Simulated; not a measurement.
As:
```
CELL_PARAMETERS angstrom
      0.00000     2.08564     2.08564
      2.08564     0.00000     2.08564
      2.08564     2.08564     0.00000
ATOMIC_POSITIONS crystal
  As 0.00000 0.00000 0.00000
```

Relaxed with LDA. Special points in fractions of this cell's reciprocal vectors: Γ (0.000, 0.000, 0.000); X (0.500, 0.000, 0.500); U (0.625, 0.250, 0.625); K (0.375, 0.375, 0.750); L (0.500, 0.500, 0.500); W (0.500, 0.250, 0.750).

### Question
List the band energies nearest the Fermi level at these points for DFT-LDA with PAW potentials.

### Answer
In eV from the Fermi level; about four levels below and three above (degenerate sets whole), none deeper than 8.9 eV; … stands for higher levels left out; points with the same levels are listed once.

| k | below | above |
|---|---|---|
| Γ | – | 6.00 6.00 6.00 |
| X | -5.98 | 0.49 0.49 … |
| U | -4.91 -3.72 | 1.43 … |
| L | -7.12 | 4.19 4.19 … |
| W | -8.64 -3.87 -3.87 -1.93 | … |

Space group Fm-3m (fcc (Cu type)). A made-up cell: these elements were put on the sites of a structure type; neither database checked (COD, Materials Project) lists it. It is not the phase usual at ambient conditions (space group No. 166). The LDA relaxation kept the symmetry of its start. At this level the phase is mechanically unstable. Spin–orbit coupling is left out wherever it is not named.

Potentials: the earlier of the program's two PAW sets. The files were generated under PBE; for other functionals the program regenerates the frozen cores, and for LDA and PBEsol the local potential too.
